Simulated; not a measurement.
BP2:
```
BP2
1.0
    4.54085     0.00000     0.00000
    0.00000     4.54085     0.00000
    0.00000     0.00000    30.00000
B P
2 4
Direct
  0.00000   0.00000   0.50000
  0.50000   0.50000   0.50000
  0.16664   0.66664   0.53305
  0.83336   0.33336   0.53305
  0.66664   0.83336   0.46695
  0.33336   0.16664   0.46695
```
Free-standing layer in the xy plane with vacuum along z and no interaction between images.

Relaxed with r²SCAN+D4.

### Question
All from DFT-r²SCAN+D4 with PAW potentials, unless another level is named. Give the electronic character.

### Answer
metallic.

### Question
Predict the work function.

### Answer
5.26 eV.

Space group P-42_1m (buckled pentagonal (penta-graphene)-type). The layer was typed in or built on a layer type; whether it exists free-standing was not checked. The cell was relaxed with r²SCAN+D4 under the symmetry of its start; its stability against distortions is not shown here.

Potentials: the later of the program's two PAW sets.
